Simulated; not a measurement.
# How far is this Co2W3 from the hull?

Method: DFT PBE, scalar-relativistic, plane waves, PAW. Settings: cutoff 420 eV, Γ-centred meshes spaced at most about 0.3 Å⁻¹, and about 0.25 Å⁻¹ or finer for metals (2π included), Gaussian smearing. Spin is collinear in cells that carry moments; the others ran without spin or lost their moments.

The zero of energy is the elements' standard structures at the same level; no fitted shifts are applied.

Temperature and zero-point effects are left out. Spin–orbit coupling, which can matter for W, is left out. Another magnetic order may lie lower.

The competitors are the elements and 3 reference phases of this chemical system (from databases or known types: Co3W, CoW, CoW3), relaxed at the same level; some compounds that the Crystallography Open Database lists (Co7W6) aren't among them, so the margin is a lower bound.

The candidate was reached from: Co and W ordered on hcp sites.

```xyz
10
Lattice="2.7382 0.0000 0.0000 -1.3691 2.3713 0.0000 0.0000 0.0000 21.9469" Properties=species:S:1:pos:R:3 pbc="T T T"
Co    0.0000    1.5809    0.9663
Co    0.0000    1.5809   10.0071
Co    1.3691    0.7904   20.9806
Co    1.3691    0.7904   11.9397
W     0.0000    1.5809   18.9595
W     0.0000    1.5809    5.4867
W     0.0000    1.5809   13.9608
W     1.3691    0.7904    2.9873
W     1.3691    0.7904    7.9861
W     1.3691    0.7904   16.4602
```

Problem. Into what would it decompose?

Solution. Its formation energy is 0.369 eV/atom. The lowest competing mixture at this composition is this:

```json
{"phase": "W", "space group": "-", "source": "element", "share of atoms": "0.4667", "ΔE_f (eV/atom)": "0.000"}
{"phase": "Co3W", "space group": "P6_3/mmc (No. 194)", "source": "COD", "share of atoms": "0.5333", "ΔE_f (eV/atom)": "-0.090"}
```

The mixture lies at -0.048 eV/atom, and the candidate lies at least 0.42 eV/atom above it. The candidate matches no cell in the subsets of the Crystallography Open Database and the Materials Project at hand. The margin is far too high for a likely synthesis.
